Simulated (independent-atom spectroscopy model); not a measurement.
## X-ray reflectivity of LiNbO₃ / Nb / Al₂O₃

Model calculation of the specular X-ray reflectivity by Parratt recursion with Névot-Croce roughness and Henke factors; no beam divergence or background; θ is the grazing angle of incidence, not 2θ. Photon energy 10000 eV; layers from the top.

| layer | density (g/cm³) | thickness (nm) | roughness of its top (nm) |
| --- | --- | --- | --- |
| LiNbO₃ | 4.47 | 6.4 | 0.85 |
| Nb | 7.62 | 11.7 | 0.77 |
| Al₂O₃ | 3.95 | substrate | 0.49 |

(θ (°), log₁₀ R): (0.090, -0.01), (0.130, -0.01), (0.170, -0.02), (0.210, -0.03), (0.250, -0.08), (0.290, -0.26), (0.330, -0.95), (0.370, -1.83), (0.410, -1.95), (0.450, -3.03), (0.490, -2.51), (0.530, -2.05), (0.570, -2.10), (0.610, -2.50), (0.650, -3.37), (0.690, -3.32), (0.730, -3.01), (0.770, -3.14), (0.810, -3.63), (0.850, -4.18), (0.890, -3.89), (0.930, -3.90), (0.970, -4.45), (1.010, -5.57), (1.050, -4.22), (1.090, -3.96), (1.130, -4.04), (1.170, -4.44), (1.210, -5.52), (1.250, -5.37), (1.290, -4.85), (1.330, -4.85), (1.370, -5.08), (1.410, -5.28), (1.450, -5.25), (1.490, -5.30), (1.530, -5.58), (1.570, -6.03), (1.610, -5.89), (1.650, -5.62)

The reflectivity stays below one half from 0.33° on. Away from its ends the grid shows 7 minima deeper than 0.02 in log₁₀ R, and log₁₀ R is -5.6 at 1.65°.
